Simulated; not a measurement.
## ThS in the rocksalt structure

Computed with an electronic-structure code (plane waves, PAW, 420 eV cutoff): PBEsol, scalar-relativistic, no spin polarisation, Γ-centred 10×10×10 mesh, 0.05 eV Gaussian smearing; PAW files: the program's generated set soft_2.

```yaml
crystal:
  lattice:
    - [0.00000, 2.82570, 2.82570]
    - [2.82570, 0.00000, 2.82570]
    - [2.82570, 2.82570, 0.00000]
  atoms:
    - { symbol: Th, position: [0.50000, 0.50000, 0.50000] }
    - { symbol: S, position: [0.00000, 0.00000, 0.00000] }
```

The start was a prototype's sites filled with these elements; the Crystallography Open Database holds the compound in this structure.

Path: Γ–X–U | K–Γ–L–W–X, with Γ = (0.000, 0.000, 0.000), X = (0.500, 0.000, 0.500), U = (0.625, 0.250, 0.625), K = (0.375, 0.375, 0.750), L = (0.500, 0.500, 0.500), W = (0.500, 0.250, 0.750) in reciprocal vectors of the calculation's cell.

Task: Is it a metal or an insulator, and if it has a gap, where are the band edges on this path?

Result: A metal: bands cross the Fermi level.

Bands as a text map, energy in eV from the Fermi level (dashes), each leg drawn with the same width:
```
  2.57 |******           ******************             
  2.25 |  *  ***************      * **    **************
  1.93 |   ** **************       *********************
  1.61 |     ******* *****  **    **      **************
  1.29 | ** **     *****  *  *   **       **        *   
  0.96 | ****         *** *** * **   *****         *    
  0.64 |****            **   ****   *     *       *     
  0.32 |                  * *      *  **** *     *      
  0.00 |--*--------------*-*---------*----***-----------
 -0.32 | *                * **   ** *       **  *       
 -0.64 |*                  * ****  *          ***       
 -0.96 | *              *   **   **                     
 -1.29 |                                         *      
 -1.61 |  *           **                          *     
 -1.93 |   *         *                                  
 -2.25 |            *                              *    
 -2.57 |    *     **                                *   
 -2.89 |     ** **                                   ** 
 -3.21 |       *                                       *
 -3.54 |                                                
 -3.86 |      **********                          ******
 -4.18 |*******  ***    **  *****            *********  
 -4.50 |           ***    **     *          **      *   
 -4.82 | *          * **     *    *        **      *    
 -5.14 |     *       *  *   *     **      **            
 -5.46 |  *           ** * *        *    **       *     
 -5.79 |    *           * * *      * *****    ****      
 -6.11 |   *                                **          
        Γ      X      UK       Γ       L       W       X
```

A formal count (Th⁴⁺, S²⁻) leaves 2 electrons a formula unit beyond the anions' closed shells. They go into the bands above the anion p states, which fits the metal found.

Spin–orbit coupling, which matters for such heavy elements, is left out.

A run of the PBEsol single point behind this (2 atoms in its input) needed 4.1 s of wall time on 4 threads (processor not recorded). Command: `dft run input.yaml --threads 4 --pin off --max-ram 4096MiB --backend cpu --events-out ev --progress --plain --runs-dir out`. The program was a development build.
